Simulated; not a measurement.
**Data sheet: InAs (DFT)**

InAs:
```
InAs
1.0
    3.49612     2.04815     0.00000
   -3.49612     2.04815     0.00000
   -2.29324     0.00000     3.31865
In As
1 1
Direct
  0.50000   0.50000   0.50000
  0.00000   0.00000   0.00000
```

Space group C2/m (No. 12); conventional cell a = 6.9922 Å, b = 4.0963 Å, c = 4.0339 Å, α = γ = 90.00°, β = 124.65°.

Method: DFT-PBE with PAW potentials. The cell and atoms are relaxed at this level. Other levels are named where they apply.

### Cell and energy

| Quantity | Result |
|---|---|
| Volume per atom | 23.76 Å³ |
| Density | 6.63 g/cm³ |
| Formation energy from the elements (no fitted shifts) | -0.040 eV/atom |

### Electronic structure

| Item | Result |
|---|---|
| Electronic character | metallic (no gap) |
| Density of states at the Fermi level | 0.64 states/eV per atom (mean over ±0.08 eV) |
| Gap with spin–orbit coupling | none (metallic) |
| Z2 indices of the lowest 28 bands with spin–orbit coupling (as many as electrons; in this metal they are not all filled) | 0;(000) |

### Mechanics

| Property | Value |
|---|---|
| Bulk modulus (Birch–Murnaghan fit) | 60.6 GPa |
| Pressure derivative B′ | 4.8 |
| Elastic constants (relaxed ions, GPa) | C11 = 93.6, C22 = 92.4, C33 = 83.2, C12 = 39.8, C13 = 49.5, C23 = 50.5, C44 = 37.7, C55 = 38.1, C66 = 27.9, C15 = 15.3, C25 = -14.8, C35 = -1.5, C46 = -14.7 |
| Mechanical stability | stable (all eigenvalues of C positive) |
| Hill bulk and shear moduli | 61.0 and 26.0 GPa |
| Young's modulus | 68.2 GPa |
| Poisson's ratio | 0.31 |
| Debye temperature from the elastic constants | 229 K |

### Phonons

| Property | Value |
|---|---|
| Highest zone-centre frequency | 109 cm⁻¹ |
| Zone-centre stability | no imaginary mode at Γ |

### Charges

| Item | Value |
|---|---|
| Bader charges | In +0.70, As -0.70 e |

The cell is a constructed one: a structure type filled with these elements; neither database checked (COD, Materials Project) lists it. It is not the phase usual at ambient conditions (space group No. 216). The cell is in essence rocksalt (Fm-3m, each atom with six neighbours) under a slight strain, and the lower symmetry is probably a remainder of the relaxation. The cell keeps a stress of up to 0.2 GPa. Symmetry was held in the PBE relaxation. As this level gives no gap, shear constants depend on the k-mesh and smearing (Fermi–Dirac, 0.1 eV here). As this level gives no gap, phonon frequencies hold no LO–TO term and depend on the k-mesh and smearing (Fermi–Dirac, 0.1 eV here). The references are the lowest solids computed at this level, not always the standard phases. Spin–orbit coupling is left out wherever it is not named.

Potentials: the later of the program's two PAW sets.
